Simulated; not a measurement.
# FrI in the zincblende structure

The computed numbers are results of PBE, scalar-relativistic (no spin polarisation) in a plane-wave PAW code at 600 eV, 8×8×8 k-mesh, Gaussian smearing of 0.05 eV; PAW files: the program's generated set soft_2.

```
Fr I
1.0
     0.00000    4.45182    4.45182
     4.45182    0.00000    4.45182
     4.45182    4.45182    0.00000
Fr I
1 1
Direct
  0.00000 0.00000 0.00000
  0.25000 0.25000 0.25000
```

The cell came from substitution into a structure type; whether the compound takes it is for experiment to say.

The cell is relaxed to zero pressure at this level.

Path: Γ–X–U | K–Γ–L–W–X, with Γ = (0.000, 0.000, 0.000), X = (-0.500, -0.500, 0.000), U = (-0.375, -0.375, 0.250), K = (-0.375, 0.000, 0.375), L = (0.000, 0.000, 0.500), W = (-0.500, -0.250, 0.250) in reciprocal vectors of the calculation's cell.

**Question.** Is it a metal or an insulator, and if it has a gap, where are the band edges on this path?

**Answer.** An insulator with a gap of 3.42 eV on the path, the valence band topping at W and the conduction band bottoming at Γ; the smallest direct gap is 3.59 eV.

Bands as a text map, energy in eV from the Fermi level (dashes), each leg drawn with the same width:
```
  3.71 |    ************              ******************
  3.43 |      ************            ******************
  3.14 |     *            *          *                  
  2.86 |    *                                           
  2.57 |                   *        *                   
  2.29 |   *                *      *                    
  2.00 |  *                  *    *                     
  1.71 |**                    ****                      
  1.43 |                                                
  1.14 |                                                
  0.86 |                                                
  0.57 |                                                
  0.29 |                                                
  0.00 |------------------------------------------------
 -0.29 |                                                
 -0.57 |                                                
 -0.86 |                                                
 -1.14 |                                                
 -1.43 |                                                
 -1.71 |  *******************      *********************
 -2.00 |************************************************
 -2.29 |                                                
 -2.57 |                                                
 -2.86 |                                                
 -3.14 |                                                
 -3.43 |                                                
 -3.71 |                                                
 -4.00 |                                                
        Γ      X      UK       Γ       L       W       X
```

Formal charges Fr⁺, I⁻ balance and leave closed shells on every ion, so a band insulator is expected, and the gap is 3.42 eV.

Within 0.6 eV of the edges the projected states are 96 % I 5p at the top of the valence band and 90 % Fr 7s at the bottom of the conduction band. Crossing the gap moves an electron from the anion's filled p shell to the metal's empty orbitals, as in ionic insulators.

Semilocal functionals underestimate band gaps, commonly by a third or more. Spin–orbit coupling, which matters for such heavy elements, is left out.

Time and hardware: the PBE single point behind this (2 atoms in its input) took 89 s of wall time on 2 threads (processor not recorded). The program was a development build.
